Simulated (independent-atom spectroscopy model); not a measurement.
X-ray reflectivity of AlAs / TiSi₂ / Si

Model calculation of the specular X-ray reflectivity by Parratt recursion with Névot-Croce roughness and Henke factors; no beam divergence or background; θ is the grazing angle of incidence, not 2θ. Photon energy 17479.3 eV; layers from the top.

```
layer  density (g/cm³)  thickness (nm)  roughness of its top (nm)
 AlAs              3.5            5.96                       0.55
TiSi₂             3.45            45.6                       0.84
   Si             2.33       substrate                       0.81
```

```tsv
θ (°)	log₁₀ R
0.06	-0.02
0.07	-0.03
0.08	-0.03
0.09	-0.04
0.1	-0.05
0.11	-0.06
0.12	-0.11
0.13	-0.91
0.14	-0.97
0.15	-1.31
0.16	-1.27
0.17	-2.07
0.18	-1.59
0.19	-1.80
0.2	-2.38
0.21	-1.95
0.22	-2.06
0.23	-2.62
0.24	-2.32
0.25	-2.24
0.26	-2.65
0.27	-2.76
0.28	-2.48
0.29	-2.63
0.3	-3.06
0.31	-2.85
0.32	-2.73
0.33	-3.02
0.34	-3.29
0.35	-3.01
0.36	-3.02
0.37	-3.39
0.38	-3.46
0.39	-3.23
0.4	-3.33
0.41	-3.72
0.42	-3.63
0.43	-3.46
0.44	-3.64
0.45	-3.99
0.46	-3.78
0.47	-3.69
0.48	-3.94
0.49	-4.18
0.5	-3.93
0.51	-3.90
0.52	-4.18
0.53	-4.30
0.54	-4.08
0.55	-4.11
```

The reflectivity stays below one half from 0.13° on. Away from its ends the grid shows 12 minima deeper than 0.02 in log₁₀ R, and log₁₀ R is -4.1 at 0.55°. Above the critical angle this step would barely resolve the fastest fringes.
